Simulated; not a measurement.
ZnSiP$_{2}$ (chalcopyrite), relaxed and computed with several functionals (plane waves, PAW). Much of their spread follows the volume that each gives.

```
functional  V (Å³/atom)  B₀ by P(V) fit (GPa)
----------  -----------  --------------------
HSE06             19.09                  91.9
LDA               18.27                  97.8
PBEsol            18.71                  92.5
r²SCAN            18.91                     ?
```

Problem. Fit a straight line to ln B₀ against ln V and predict the withheld value.

Solution. Least squares on the 3 shown rows: ln B₀ = -1.45 × ln V + (8.789), with a scatter of 1.0 %. For r²SCAN this gives 92.4. The run itself gave 93.5, a miss of 1.2 % of that.

All cells were relaxed under the symmetry of their starts (and spin orders); stability against distortions was not tested throughout.

Potentials: the later of the program's two PAW sets.

The program is a plane-wave DFT code.
